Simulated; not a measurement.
MoW:
```
CELL_PARAMETERS angstrom
      0.00000     2.58997     2.58997
      2.58997     0.00000     2.58997
      2.58997     2.58997     0.00000
ATOMIC_POSITIONS crystal
  Mo 0.00000 0.00000 0.00000
  W  0.50000 0.50000 0.50000
```

Relaxed with PBEsol. Special points in fractions of this cell's reciprocal vectors: Γ (0.000, 0.000, 0.000); X (0.500, 0.000, 0.500); U (0.625, 0.250, 0.625); K (0.375, 0.375, 0.750); L (0.500, 0.500, 0.500); W (0.500, 0.250, 0.750).

Task: List the band energies nearest the Fermi level at these points for PBEsol with spin–orbit coupling (plane waves, PAW).

Result: In eV from the Fermi level; about four levels below and three above (degenerate sets whole), none deeper than 8.9 eV; points with the same levels are listed once.

| k | below | above |
|---|---|---|
| Γ | -4.05 -4.05 -4.05 -4.05 -3.87 -3.87 | 4.29 4.29 4.29 4.29 |
| X | -2.54 -2.54 -0.40 -0.40 | 0.63 0.63 0.78 0.78 |
| U | -2.44 -2.44 -0.24 -0.24 | 1.64 1.64 1.92 1.92 |
| L | -1.19 -1.19 -0.86 -0.86 | 0.35 0.35 0.50 0.50 |
| W | -0.47 -0.47 -0.47 -0.47 | 0.89 0.89 1.39 1.39 |

Space group Fm-3m (rock salt). The start of the workflow was typed in or built on a structure type; neither database checked (COD, Materials Project) lists it. Whether it is the stable phase at ambient conditions was not checked. The cell was relaxed with PBEsol under the symmetry of its start. At this level the phase is mechanically unstable. The run is not spin-polarised. Its formation energy is positive at this level, so the cell may be metastable or incomplete.

Potentials: the earlier of the program's two PAW sets. The files were generated under PBE; for other functionals the program regenerates the frozen cores, and for LDA and PBEsol the local potential too.
